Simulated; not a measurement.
Relaxed candidate structures of CaC2:

**A**
```
CaC2
1.0
   -2.52440     2.52440     1.37749
    2.52440    -2.52440     1.37749
    2.52440     2.52440    -1.37749
C Ca
2 1
Direct
  0.50000   0.00000   0.50000
  0.00000   0.50000   0.50000
  0.00000   0.00000   0.00000
```

**B**
```xyz
6
Lattice="2.5857 -2.5858 0.0000 2.5857 2.5858 0.0000 -2.5826 0.0000 6.4508" Properties=species:S:1:pos:R:3 pbc="T T T"
Ca     2.5872     0.0000     1.9875
C      2.5880     0.0000     5.7807
C      0.0014     0.0000     1.9840
C      0.0008     0.0000     0.6702
Ca     0.0016     0.0000     4.4634
C      2.5874     0.0000     4.4668
```

**C**
```
CaC2
1.0
    1.31806    -3.78500     0.00000
    1.31806     3.78500     0.00000
    0.00000     0.00000     3.32516
C Ca
2 1
Direct
  0.78979   0.21021   0.50000
  0.21021   0.78979   0.50000
  0.50000   0.50000   0.00000
```

**D**
```
CaC2
1.0
    3.29725    -2.08273     0.00000
    3.29725     2.08273     0.00000
   -2.10630     0.00000     7.02219
Ca C
2 4
Direct
  0.17709   0.82291   0.25000
  0.82291   0.17709   0.75000
  0.42313   0.14247   0.05931
  0.57687   0.85753   0.94069
  0.85753   0.57687   0.44069
  0.14247   0.42313   0.55931
```

**E**
```xyz
6
Lattice="2.7692 0.0000 0.0000 -1.3846 2.3982 0.0000 0.0000 0.0000 8.9505" Properties=species:S:1:pos:R:3 pbc="T T T"
Ca     0.0000     1.5988     2.2376
Ca     1.3846     0.7994     6.7128
C      0.0000     1.5988     4.7031
C      1.3846     0.7994     0.2279
C      1.3846     0.7994     4.2474
C      0.0000     1.5988     8.7226
```

Task: Order them by energy per atom (lowest first) at the level r2SCAN (plane waves to 500 eV, PAW, scalar-relativistic).

Result: D (reference, the lowest among the structures calculated here), B (+0.07 eV/atom), C (+0.31 eV/atom), A (+0.71 eV/atom), E (+0.90 eV/atom)

Task: Which candidates are metallic at this level, and what gaps do the others have?

Result: No gap: A, B, C, E. D: 2.31 eV (no spin-orbit coupling).

Probably no minimum, since a slightly shaken restart fell lower: I4/mmm, tI6 (by 0.40 eV/atom, to Cmmm). Each run could gain symmetry but not lose that of its start, so entries can be saddle points. From databases, or of a type measured for this composition: C2/c, mS12; the others are generated cells (placed on structure types, drawn at random, substituted or restacked) that were not matched to a known phase here. The real structure of this composition may not be among these. Energies are at zero temperature and pressure, without zero-point motion. No spin polarisation in the result.
